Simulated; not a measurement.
## LuPt₂Si₂ (ThCr2Si2-type structure)

Computed with an electronic-structure code (plane waves, PAW, 500 eV cutoff): r²SCAN, scalar-relativistic, no spin polarisation, Γ-centred 10×10×10 mesh, 0.05 eV Gaussian smearing. The datasets are the program's generated set soft_2.

```cif
data_structure
_symmetry_space_group_name_H-M 'P 1'
_symmetry_Int_Tables_number 1
_cell_length_a 5.6836
_cell_length_b 5.6836
_cell_length_c 5.6836
_cell_angle_alpha 137.233
_cell_angle_beta 137.233
_cell_angle_gamma 62.079
_cell_volume 83.65
loop_
_atom_site_label
_atom_site_type_symbol
_atom_site_fract_x
_atom_site_fract_y
_atom_site_fract_z
_atom_site_occupancy
Lu1 Lu 0.00000 0.00000 0.00000 1
Pt1 Pt 0.75000 0.25000 0.50000 1
Pt2 Pt 0.25000 0.75000 0.50000 1
Si1 Si 0.38266 0.38266 0.00000 1
Si2 Si 0.61734 0.61734 0.00000 1
```

The database's entry of this formula in the relaxed cell's space group, I4/mmm, has axes of 4.095 × 4.095 × 9.939 Å and 16.67 Å³/atom (1985), the relaxed one 4.145 × 4.145 × 9.739 Å and 16.73.

The cell above was scaled in volume, and shape and atoms were relaxed at each volume within its symmetry. Energies are counted from the cell above.

The cell is relaxed to zero pressure at this level.

```tsv
V (Å³/atom)	ΔE (meV/atom)	P (GPa)
16.06	13.6	6.9
16.39	3.0	3.2
16.73	0.0	0.0
17.06	3.2	-3.0
17.40	12.2	-5.5
17.90	35.1	-9.0
```

(1) What do the points give for the equilibrium volume, the bulk modulus and its pressure derivative (third-order Birch–Murnaghan)?

Answer:

(1) V0 = 16.72 Å³/atom, B0 = 155 GPa, B0′ = 4.9.

B0·V0 = 155.3 GPa × 16.72 Å³ = 16.21 eV/atom sets the scale: near the minimum ΔE ≈ ½ B0 V0 x², with x = V/V0 − 1, and a pressure of 1.6 GPa squeezes the volume by about 1 %. At the ends of the curve: x = −4.0 % predicts 12.7 meV/atom and the run gives 13.6; x = +7.1 % predicts 40.3 meV/atom and the run gives 35.1. The curve is steeper than the parabola on the compressed side and flatter on the expanded side: the bulk modulus rises with pressure.

Scalar-relativistic only: spin–orbit splittings of the heavy atoms' levels are missing. The cell is a metal with an odd number of electrons, and spin polarisation wasn't tried.

Wall times with 5 atoms in the input, where recorded: r2SCAN fixed-volume relaxation (5 runs), 39 to 51 s each; r2SCAN single point, 57 s. They ran on 4 threads of Arm Neoverse V2. Launch command: `dft run input.yaml --threads 4 --pin off --max-ram 8192MiB --backend cpu --events-out ev --progress --plain --runs-dir out`. This isn't a like-for-like benchmark. The hosts were shared with other jobs. The program was a development build.
